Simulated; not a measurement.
## AlRh and its competing phases

Method: DFT PBE, scalar-relativistic, plane waves, PAW. Settings: cutoff 420 eV, Γ-centred meshes spaced at most about 0.3 Å⁻¹, and about 0.25 Å⁻¹ or finer for metals (2π included), Gaussian smearing. No spin polarisation.

Formation energies are uncorrected and refer to the elements' standard structures at the same level.

Temperature and zero-point effects are left out.

The competitors are the elements and 3 reference phases of this chemical system (from databases or known types: Al5Rh2, Al9Rh2, AlRh), relaxed at the same level; other known phases may be missing.

The candidate was reached from: WN type (P-6m2).

```cif
data_structure
_symmetry_space_group_name_H-M 'P 1'
_symmetry_Int_Tables_number 1
_cell_length_a 2.9411
_cell_length_b 2.9411
_cell_length_c 3.8224
_cell_angle_alpha 90.000
_cell_angle_beta 90.000
_cell_angle_gamma 120.000
_cell_volume 28.63
loop_
_atom_site_label
_atom_site_type_symbol
_atom_site_fract_x
_atom_site_fract_y
_atom_site_fract_z
_atom_site_occupancy
Al1 Al 0.00000 0.00000 0.00000 1
Rh1 Rh 0.33333 0.66667 0.50000 1
```

Task: Is it stable, and against what?

Result: Not the lowest form: another structure of the same formula lies lower. Its formation energy is -0.787 eV/atom. The lowest competing phase at this composition is this:

```tsv
phase	space group	source	share of atoms	ΔE_f (eV/atom)
AlRh	Pm-3m (No. 221)	Materials Project	1.0000	-1.076
```

The candidate lies 0.29 eV/atom above this phase. The candidate matches no cell in the subsets of the Crystallography Open Database and the Materials Project at hand. The margin is far too high for a likely synthesis.
